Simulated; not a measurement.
Be₂Sn:
```cif
data_Be8Sn4
_chemical_formula_sum 'Sn4 Be8'
_space_group_name_H-M_alt 'Fm-3m'
_space_group_IT_number 225
_space_group_name_Hall '-F 4 2 3'
_cell_length_a 5.76092
_cell_length_b 5.76092
_cell_length_c 5.76092
_cell_angle_alpha 90.000
_cell_angle_beta 90.000
_cell_angle_gamma 90.000
loop_
_atom_site_label
_atom_site_type_symbol
_atom_site_symmetry_multiplicity
_atom_site_Wyckoff_symbol
_atom_site_fract_x
_atom_site_fract_y
_atom_site_fract_z
_atom_site_occupancy
Sn1 Sn 4 a 0.00000 0.00000 0.00000 1
Be1 Be 8 c 0.25000 0.25000 0.25000 1
```
(The calculation used a cell of 3 atoms; values per cell refer to that cell.)

Relaxed with PBEsol.

Decompose the optical modes at the zone centre into irreducible representations, and say which are infrared and Raman allowed.

Point group m-3m: Γ_opt = T1u + T2g. Infrared: T1u. Raman: T2g.

Assign frequencies (DFPT, the unnamed program at the PBEsol level (PAW)).

T2g 292, T1u 357 cm⁻¹.

A made-up cell: these elements were put on the sites of a structure type; neither database checked (COD, Materials Project) lists it. Its standing as an ambient phase is unchecked. The cell was relaxed with PBEsol under the symmetry of its start; whether a distortion lowers the energy is not shown. As this level gives no gap, phonon frequencies hold no LO–TO term and depend on the k-mesh and smearing (Fermi–Dirac, 0.1 eV here). Scalar-relativistic: spin–orbit coupling is off unless named, which matters more the heavier the elements.

Potentials: the earlier of the program's two PAW sets. The files were generated under PBE; for other functionals the program regenerates the frozen cores, and for LDA and PBEsol the local potential too.
